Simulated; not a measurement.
## CrCl4 and its competing phases

Computed with DFT PBE, scalar-relativistic, plane waves, PAW. All cells share a 420 eV cutoff and Γ-centred k meshes spaced about 0.3 Å⁻¹ or finer (0.25 for metals, 2π included). Spin is collinear.

Formation energies are uncorrected and refer to the elements' standard structures at the same level (Cl₂ as a molecule).

Temperature and zero-point effects are left out. Weakly bound directions are ill-defined at this level, which has no dispersion term (CrCl4 P-43m, CrCl3 C2/m). No Hubbard U is applied to the 3d shell of Cr. Another magnetic order may lie lower.

The competitors are the elements and 2 reference phases of this chemical system (from databases or known types: CrCl2, CrCl3), relaxed at the same level; other known phases may be missing.

The candidate was reached from: SnI4 type (P-43m).

```yaml
crystal:
  lattice:
    - [6.03406, 0.00000, 0.00000]
    - [0.00000, 6.03406, 0.00000]
    - [0.00000, 0.00000, 6.03406]
  atoms:
    - { symbol: Cr, position: [0.00000, 0.00000, 0.00000] }
    - { symbol: Cl, position: [0.20220, 0.20220, 0.20220] }
    - { symbol: Cl, position: [0.79780, 0.79780, 0.20220] }
    - { symbol: Cl, position: [0.20220, 0.79780, 0.79780] }
    - { symbol: Cl, position: [0.79780, 0.20220, 0.79780] }
```

Question: Is it stable, and against what?

Answer: Stable against them. Its formation energy is -0.976 eV/atom. The lowest competing mixture at this composition is this:

| phase | space group | source | share of atoms | ΔE_f (eV/atom) |
| --- | --- | --- | --- | --- |
| Cl₂ gas | - | element | 0.2000 | 0.000 |
| CrCl3 | C2/m (No. 12) | Materials Project | 0.8000 | -1.185 |

The mixture lies at -0.948 eV/atom, and the candidate lies 28 meV/atom below it. The candidate matches no cell in the subsets of the Crystallography Open Database and the Materials Project at hand. So it is stable against the phases compared, though an unlisted phase or errors of the functional could undo that. Phonons aren't part of this comparison. It carries parallel moments up to 1.6 μB.
